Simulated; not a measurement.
# KH (zincblende) under strain

Zincblende KH, relaxed with r2SCAN. Space group F-43m (No. 216), cubic; conventional cell a = 6.208 Å, 29.91 Å³ an atom. K has 4 H at 2.69 Å; H has 4 K at 2.69 Å.

The axes x, y and z are those of this cell:
```xyz
2
Lattice="0.0000 3.1042 3.1042 3.1042 0.0000 3.1042 3.1042 3.1042 0.0000" Properties=species:S:1:pos:R:3 pbc="T T T"
K     0.0000    0.0000    0.0000
H     1.5521    1.5521    1.5521
```

Unstrained: With PBE the valence top lies at X and the conduction bottom at L, 3.645 eV higher; the smallest vertical gap, at X, is 3.805 eV. With r2SCAN the valence top lies at X and the conduction bottom at L, 3.946 eV higher; the smallest vertical gap, at X, is 4.182 eV. With HSE06 the valence top lies at X and the conduction bottom at L, 4.598 eV higher; the smallest vertical gap, at X, is 4.819 eV. Meshes: PBE 8×8×8, r2SCAN 8×8×8, HSE06 6×6×6. Strains are changes of length per length, and xy shears are angles. After each strain the atoms were relaxed again with r2SCAN within the symmetry that the strain leaves, so tilts or polar shifts that break it weren't tested; points keep the names that they have in the unstrained zone. (Calculated; spin-unpolarised; the phase may be known or hypothetical.)

Changes of the least gap in eV (an overlap counts as a negative gap):
```
                                      strain  volume change (%)  space group     PBE  r2SCAN   HSE06  energy rise, r2SCAN (meV/atom)
xy shear, engineering strain (angle) +3.58 %                0.0         Imm2  -0.073  -0.071  -0.074                             0.6
           isotropic -1.89 % on every length               -5.6        F-43m  +0.069  +0.067  +0.086                             2.8
          biaxial -2.21 % in x and y, z held               -4.4        I-4m2  +0.048  +0.046  +0.060                             1.6
```

Xy shear, engineering strain (angle) +3.58 %. HSE06: the gap goes from 4.598 to 4.524 eV (-0.074 eV). Stress change with r2SCAN, compression positive: xx 0.00, yy 0.00, zz -0.01, xy -0.20 GPa.

Isotropic -1.89 % on every length. HSE06: the gap goes from 4.598 to 4.684 eV (+0.086 eV). Stress change with r2SCAN, compression positive: xx +0.64, yy +0.64, zz +0.64 GPa. For HSE06, dE_g/d ln V = -1.5 eV over this step.

Biaxial -2.21 % in x and y, z held. HSE06: the gap goes from 4.598 to 4.658 eV (+0.060 eV). Stress change with r2SCAN, compression positive: xx +0.49, yy +0.49, zz +0.48 GPa.

The meshes of the hybrids are coarse, so their gaps aren't converged to the digits shown.

Wall time of the runs with 2 atoms in the input: PBE single point (4 runs), 0.69 to 1.9 s each; r2SCAN single point (4 runs), 1.8 to 5.8 s each; HSE06 single point (4 runs), 20 to 61 s each. They ran on 2 to 4 threads (processor not recorded). Each time covers all that its run computed. The program was a development build.
